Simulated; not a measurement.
Consider the following.

MgTl (CsCl type)

```
MgTl
1.0
    7.38520     0.00000     0.00000
    3.69260     3.69260     0.00000
    3.69260     0.00000     3.69260
Mg Tl
2 2
Direct
  0.00000   0.00000   0.00000
  0.50000   0.00000   0.00000
  0.75000   0.50000   0.50000
  0.25000   0.50000   0.50000
```

The atoms are displaced by Q × the pattern below (from a DFPT mode at R = (0.5, 0.5, 0.5), largest move 1; Q in Å), at fixed cell. It is one choice among 3 degenerate patterns. (q is in reciprocal vectors of the primitive cell; the cell shown is doubled to hold the pattern.)

| atom | x | y | z |
|---|---|---|---|
| Mg1 | 0.000 | 0.000 | 1.000 |
| Mg2 | 0.000 | 0.000 | -1.000 |

Atoms not listed stay in place.

These are PBE (plane waves to 420 eV, PAW, scalar-relativistic) values and carry that method's errors. k mesh 13×13×13 (Γ-centred), Fermi-Dirac smearing 0.05 eV. E stands for the smeared free energy. With partly filled bands, energies and forces of such displacements shift with the k mesh and the smearing. MgTl was relaxed with its symmetry unable to fall. Spin-orbit coupling is left out, though Tl is heavy. ΔE is measured from the undisplaced structure.

The scan covers Q from -0.100 to 0.100 Å in 13 points.

Problem. Which space group does the distorted structure have?

Solution. I4/mmm (No. 139), lowered from Pm-3m.

Problem. What is the energy change at Q = 0.100 Å?

Solution. 15.3 meV/cell.

Problem. What harmonic wavenumber does the curvature at Q = 0 give?

Solution. 129 cm⁻¹.

(A displaced cell: forces are minus the slopes of the energy, force constants its curvatures, and phonons follow from these.)
